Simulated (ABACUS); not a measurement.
A self-consistent single point of ZnSe (F-43m, 8 atoms in the cell; from Materials Project mp-1190, changed as shown).

```xyz
8
Lattice="5.5516 0.0000 0.0000 0.0000 5.5516 0.0000 0.0000 0.0000 5.5516" Properties=species:S:1:pos:R:3 pbc="T T T"
Zn     0.0000     0.0000     0.0000
Zn     0.0000     2.7758     2.7758
Zn     2.7758     0.0000     2.7758
Zn     2.7758     2.7758     0.0000
Se     1.3879     1.3879     1.3879
Se     1.3879     4.1637     4.1637
Se     4.1637     1.3879     4.1637
Se     4.1637     4.1637     1.3879
```

Computed with LDA (PW92), numerical atomic orbitals SZP (confined pseudo-atomic orbitals with Gaussian additions; energy shift 0.01 Ry), PseudoDojo 0.4 standard norm-conserving LDA (tails mended) pseudopotentials (ABACUS).

ABACUS settings:

- basis: SZP numerical atomic orbitals, energy shift 0.01 Ry
- KPT: Gamma 4 4 4 0 0 0
- basis_type: lcao
- dft_functional: PWLDA
- ecutwfc: 100 Ry
- smearing_method: fd
- smearing_sigma: 0.000734986 Ry
- potentials: PseudoDojo 0.4 standard norm-conserving LDA (tails mended)
- symmetry: 1
- symmetry_prec: 1e-05
- ks_solver: scalapack_gvx
- scf_nmax: 100
- scf_thr: 1.0e-07
- mixing_type: pulay
- mixing_beta: 0.7

Results:

Number of valence electrons: 144
Number of bands: 87
Number of k-points after the program's reduction: 10
Size of the basis: 164
Number of SCF iterations: 8
Free energy E − TS: -35931.6889 eV
Top of the valence band (on the code's own zero): 8.97 eV
Gap on the k-point mesh: 1.74 eV
Pressure: 2.75 GPa

Stress (GPa, positive for compression):
```
2.75  0.00  0.00
0.00  2.75  0.00
0.00  0.00  2.75
```

The gap is read on the k-point mesh of the run and can differ from the gap over the whole zone at this level.

For comparison: a first run was changed to give this one (lattice scaled by 0.98), and from it to this one the free energy goes up by 3.4 meV/atom, the pressure goes from -1.71 to 2.75 GPa and the gap on the mesh goes from 1.397 to 1.737 eV.

The atom-centred basis is finite, which shifts total energies, pressures and gaps against plane waves. A single-zeta basis is rough, for pressures and forces above all. The structure comes from a collection of computed structures, made at another level of theory; the collection holds predicted forms beside known ones.

Cost on one core: roughly 11 core-seconds.

The atomic orbitals were generated for these runs; they are not ABACUS's published sets and were checked against plane waves on a few crystals only.

“Tails mended”: in these copies of the files the far tail of each local potential was reset to the Coulomb form.
